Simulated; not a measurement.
AlInN₂ (chalcopyrite, I-42d) at seven volumes, plane-wave PAW PBE, shape and atoms relaxed at each. One row is withheld.

| V (Å³/atom) | P (GPa) | gap on the k-mesh (eV) |
|---|---|---|
| 11.877 | 17.88 | 1.72 |
| 12.268 | 10.96 | 1.57 |
| 12.660 | 5.05 | 1.43 |
| 13.051 | 0.00 | 1.30 |
| 13.443 | -4.31 | 1.17 |
| 13.834 | -7.98 | 1.04 |
| 14.226 | ? | ? |

### Question
Fit the shown pressures and predict the withheld one.

### Answer
P = (3/2)B₀(x^(7/2) − x^(5/2))[1 + (3/4)(B′ − 4)(x − 1)] with x = (V₀/V)^(2/3). Least squares on the six rows gives V₀ = 13.052 Å³/atom, B₀ = 155 GPa, B′ = 4.24. At V = 14.226, x = 0.9442 and P = -11.13 GPa. The run itself gave -11.11 GPa.

### Question
Do the same for the gap.

### Answer
A parabola in y = ln(V/V₀) gives E_g = 1.30 + (-4.4)y + (1)y² eV; at y = 0.0861 that is 0.92 eV. The run gave 0.91 eV.

The first step of the workflow began from a Materials Project structure, measured or hypothetical; the Crystallography Open Database copy checked does not list it. Its standing as an ambient phase is unchecked. Symmetry was held in the PBE relaxation; its stability against distortions is not shown here. Spin–orbit coupling is left out wherever it is not named.

Potentials: the later of the program's two PAW sets.
